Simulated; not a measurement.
Relaxed-ion elastic tensor of CsCdF$_{3}$ (cubic perovskite, space group No. 221) in GPa (Voigt order), the unnamed program at the PBEsol level (PAW); density 5.65 g/cm³, 17.76 Å³ per atom.

```csv
,1,2,3,4,5,6
1,110,38.6,38.6,0.0,0.0,0.0
2,38.6,110,38.6,0.0,0.0,0.0
3,38.6,38.6,110,0.0,0.0,0.0
4,0.0,0.0,0.0,21.1,0.0,0.0
5,0.0,0.0,0.0,0.0,21.1,0.0
6,0.0,0.0,0.0,0.0,0.0,21.1
```

Q: Is the crystal mechanically stable?

A: Yes: the smallest eigenvalue of C is 21.1 GPa.

Q: Work out the Voigt, Reuss and Hill averages.

A: K_V = 62.4, K_R = 62.4, K_H = 62.4; G_V = 26.9, G_R = 25.2, G_H = 26.1 GPa.

Q: Give Young's modulus, Poisson's ratio, Pugh's ratio and the universal anisotropy index.

A: E = 9KG/(3K + G) = 68.7 GPa; ν = 0.32; K/G = 2.39 (ductile by the Pugh limit of 1.75); A_U = 5G_V/G_R + K_V/K_R − 6 = 0.34.

Q: Estimate the sound speeds and the Debye temperature.

A: v_l = √((K + 4G/3)/ρ) = 4150 m/s, v_t = √(G/ρ) = 2150 m/s, mean 2400 m/s; Θ = (h/k)(3n/4πV)^(1/3) v_m = 274 K.

Q: Give the Zener ratio and Young's modulus along [100], [110] and [111].

A: A = 2C44/(C11 − C12) = 0.59; 1/E = S11 − 2(S11 − S12 − S44/2)Γ with Γ = 0, 1/4, 1/3 gives 89.9, 62.7, 56.9 GPa.

Q: Solve the Christoffel equation for the three sound speeds along [100], [110], [111].

A: Eigenvalues of C_ijkl n_j n_l equal ρv². In km/s, slowest first: [100] 1.93, 1.93, 4.41; [110] 1.93, 2.51, 4.11; [111] 2.34, 2.34, 4.00.

Space group Pm-3m (cubic perovskite). The first step of the workflow began from a Materials Project structure, measured or hypothetical; the Crystallography Open Database copy checked does not list it. Whether it is the stable phase at ambient conditions was not checked. The cell was relaxed with PBEsol under the symmetry of its start; its stability against distortions is not shown here. Spin–orbit coupling is left out wherever it is not named.

Potentials: the later of the program's two PAW sets.
